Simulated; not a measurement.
The relaxed structure here is a generated cell of Ru: the first start was made by a random draw of sites in a space group, and the end was not matched to a known phase here, so it may be hypothetical. Known forms of Ru include space group No. 194.

A relaxed structure of Ru. Space group P4₁2₁2 (No. 92). The numbers are results of PBE (plane waves to 420 eV, PAW, scalar-relativistic), not measurements.

```cif
data_Ru4
_chemical_formula_sum 'Ru4'
_space_group_name_H-M_alt 'P41212'
_space_group_IT_number 92
_space_group_name_Hall 'P 4abw 2nw'
_cell_length_a 4.72547
_cell_length_b 4.72547
_cell_length_c 2.66295
_cell_angle_alpha 90.000
_cell_angle_beta 90.000
_cell_angle_gamma 90.000
loop_
_atom_site_label
_atom_site_type_symbol
_atom_site_symmetry_multiplicity
_atom_site_Wyckoff_symbol
_atom_site_fract_x
_atom_site_fract_y
_atom_site_fract_z
_atom_site_occupancy
Ru1 Ru 4 a 0.17367 0.17367 0.00000 1
```

```yaml
volume_per_atom: 14.87 Å³
band_gap: zero (metallic)
Density of states at the Fermi level: about 2.0 states/eV/atom (0.05 eV Fermi–Dirac broadening, 10×10×17 k-mesh)
shortest_distances: Ru–Ru 2.56 Å
k-mesh: 10×10×17
```

No spin polarisation in the result.

The run could not lower the symmetry of its start; a shaken copy of this end point relaxes with PBE to P6₃/mmc (No. 194), 0.63 eV/atom lower.
